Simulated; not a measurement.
HfP4Si2:
```
CELL_PARAMETERS angstrom
      3.61727     0.00000     0.00000
     -1.80863     3.13264     0.00000
      0.00000     0.00000    45.00000
ATOMIC_POSITIONS crystal
  P  0.33333 0.66667 0.39528
  Si 0.66667 0.33333 0.41665
  P  0.66667 0.33333 0.46608
  Hf 0.00000 0.00000 0.50000
  P  0.33333 0.66667 0.53392
  Si 0.33333 0.66667 0.58335
  P  0.66667 0.33333 0.60472
```
Free-standing layer in the xy plane with vacuum along z and no interaction between images.

Relaxed with PBE.

Task: All from plane-wave PAW PBE, unless another level is named. Give the electronic character.

Result: metallic.

Task: What about the work function?

Result: 5.02 eV.

Task: And the gap with spin–orbit coupling?

Result: none.

Space group P-3m1 (MA2Z4 (octahedral core, outer Z over the far inner Z)-type). The layer was typed in or built on a layer type; whether it exists free-standing was not checked. Symmetry was held in the PBE relaxation; whether a distortion lowers the energy is not shown. No spin polarisation was allowed. Scalar-relativistic: spin–orbit coupling is off unless named, which matters more the heavier the elements.

Potentials: the later of the program's two PAW sets.
